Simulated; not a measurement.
CeCu$_{2}$SiGe:
```
CeCu2SiGe
1.0
   -2.05200     2.05200     4.94617
    2.05200    -2.05200     4.94617
    2.05200     2.05200    -4.94617
Ce Si Cu Ge
1 1 2 1
Direct
  0.00154   0.00154   0.00000
  0.62546   0.62546   0.00000
  0.74580   0.24580   0.50000
  0.24580   0.74580   0.50000
  0.38140   0.38140   0.00000
```

Relaxed with r²SCAN.

### Question
Map the electron localisation function on the plane through (0.002, 0.002, 0.000) spanned by u = [1, 1, 0] and v = [1, 0, 1] in lattice vectors, from the unnamed program at the r²SCAN level (PAW).

### Answer
x is the fraction of u, y of v (the angle between them is 90°; rows are the nearest grid lines); atoms in the plane: Ce at (0.00, 0.00), Si at (0.62, 0.00), Cu at (0.24, 0.50), Cu at (0.74, 0.50), Ge at (0.38, 0.00).
```
y \ x   0.000  0.100  0.175  0.275  0.375  0.450  0.550  0.625  0.725  0.825  0.900   1.00
------  -----  -----  -----  -----  -----  -----  -----  -----  -----  -----  -----  -----
1.00    0.000  0.790  0.053  0.355  0.330  0.292  0.644  0.632  0.523  0.059  0.803  0.000
0.905   0.560  0.661  0.076  0.404  0.039  0.355  0.669  0.253  0.580  0.080  0.676  0.560
0.857   0.855  0.484  0.118  0.438  0.197  0.394  0.680  0.471  0.576  0.115  0.495  0.855
0.762   0.771  0.155  0.233  0.238  0.472  0.516  0.618  0.775  0.268  0.225  0.145  0.771
0.714   0.436  0.136  0.215  0.167  0.576  0.512  0.543  0.714  0.182  0.218  0.114  0.436
0.619   0.063  0.292  0.190  0.268  0.431  0.324  0.346  0.410  0.318  0.176  0.243  0.063
0.524   0.089  0.367  0.214  0.678  0.291  0.185  0.223  0.258  0.836  0.184  0.340  0.089
0.476   0.089  0.367  0.214  0.677  0.291  0.185  0.223  0.258  0.837  0.184  0.340  0.089
0.381   0.063  0.292  0.190  0.269  0.431  0.324  0.346  0.410  0.318  0.175  0.243  0.063
0.286   0.436  0.136  0.215  0.166  0.576  0.512  0.543  0.714  0.182  0.218  0.114  0.436
0.238   0.771  0.155  0.233  0.238  0.472  0.516  0.618  0.775  0.268  0.225  0.145  0.771
0.143   0.855  0.485  0.118  0.438  0.197  0.394  0.680  0.471  0.576  0.115  0.495  0.855
0.0952  0.561  0.663  0.076  0.403  0.039  0.355  0.669  0.253  0.580  0.080  0.674  0.561
0.000   0.000  0.790  0.053  0.355  0.330  0.292  0.644  0.632  0.523  0.059  0.803  0.000
```

The density is the valence pseudo-density with augmentation charge, so density and ELF within about 1 Å of a nucleus are not all-electron values.

Space group I4mm. The first step of the workflow began from a Materials Project structure, measured or hypothetical; the Crystallography Open Database copy checked does not list it. Its standing as an ambient phase is unchecked. Symmetry was held in the r²SCAN relaxation; whether a distortion lowers the energy is not shown. No spin polarisation was allowed. The 4f shell is in the valence. No Hubbard U is applied. Scalar-relativistic: spin–orbit coupling is off unless named, which matters more the heavier the elements.

Potentials: the later of the program's two PAW sets.
